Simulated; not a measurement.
Molecular dynamics on a 1×1×1 supercell (4 atoms) of AgLuO₂ (3R delafossite), relaxed with r2SCAN. Forces come from PBEsol in a plane-wave code: Langevin thermostat and barostat (NPT), 1000 K, steps of 2 fs. Computed, non-magnetic; the trajectory is short and the cell small, so nothing here is a converged average. The structure comes from a prototype and may be hypothetical.

```yaml
crystal:
  lattice:
    - [1.6997650781, 0.9813598254, 6.2334215142]
    - [-1.6997650781, 0.9813598254, 6.2334215142]
    - [0.0, -1.9627196508, 6.2334215142]
  atoms:
    - { symbol: Ag, position: [0.0, 0.0, 0.0] }
    - { symbol: Lu, position: [0.5, 0.5, 0.5] }
    - { symbol: O, position: [0.1105884217, 0.1105884217, 0.1105884217] }
    - { symbol: O, position: [0.8894115783, 0.8894115783, 0.8894115783] }
kpoints:
  mp_grid: { grid: [4, 4, 4] }
hamiltonian:
  xc: pbesol
scf:
  occupations: { method: fermi_dirac, width: 0.086 }
md:
  ensemble: npt_langevin
  temperature: 1000
  timestep: 2.0
  n_steps: 20
  initial_velocities: maxwell_boltzmann
  seed: 8918
```

Command: `dft run input.yaml --threads 4 --pin off --max-ram 3686MiB --backend cpu --events-out ev --progress --plain --runs-dir out`.

Task: What wall time did it need on 4 threads of Arm Neoverse V2 (shared host), and what peak of host memory did it reach?

Result: About 42 s, with a peak of 0.44 GiB.

```csv
step,t (fs),T (K),free energy F from step 0 (meV/atom),kinetic energy (meV/atom),pressure (GPa),volume (Å³/atom),largest force (eV/Å)
0,0,750,0.0,96.9,-1.36,15.60,0.09
1,2,715,1.1,92.5,-1.38,15.59,0.29
2,4,725,5.1,93.7,-1.30,15.59,0.62
3,6,760,12.1,98.3,-1.07,15.59,0.95
4,8,750,21.4,96.9,-0.73,15.57,1.23
5,10,773,32.3,99.9,-0.24,15.56,1.47
6,12,679,44.0,87.8,0.19,15.54,1.64
7,14,559,55.6,72.3,0.57,15.51,1.73
8,16,558,66.6,72.2,1.06,15.49,1.77
9,18,459,76.2,59.3,1.33,15.47,1.75
10,20,417,83.7,53.9,1.52,15.46,1.73
11,22,341,89.5,44.1,1.65,15.46,1.74
12,24,418,93.8,54.0,1.92,15.45,1.73
13,26,509,98.0,65.8,2.21,15.44,1.70
14,28,366,102.4,47.2,2.28,15.44,1.68
15,30,347,104.5,44.9,2.34,15.44,1.62
16,32,489,104.0,63.3,2.41,15.45,1.50
17,34,581,103.2,75.1,2.36,15.47,1.56
18,36,613,103.9,79.3,2.29,15.48,1.71
19,38,686,105.9,88.7,2.29,15.49,1.83
20,40,693,107.3,89.5,2.16,15.50,1.85
```

The temperature starts at 750 K, is lowest at step 11 (341 K, 22 fs) and ends at 693 K. The thermostat hasn't had time to restore it. The atoms start on their lattice sites with kinetic energy alone, so much of it first passes into potential energy. The first value is 3/4 of the setting, since velocities are drawn without the motion of the centre of mass and T is counted over all atoms.

Positions (Å) and forces (eV/Å) at step 20:
```
cell (Å): 1.696 0.979 6.221; -1.696 0.979 6.221; 0.000 -1.959 6.221
Ag  -0.072   0.062  -0.077     0.010   0.125   1.847
Lu   0.049   0.005   9.333    -0.834   0.671  -0.918
O   -0.096   0.088   2.028     0.545   0.261  -0.002
O    0.000   0.408  16.664     0.280  -1.057  -0.928
```
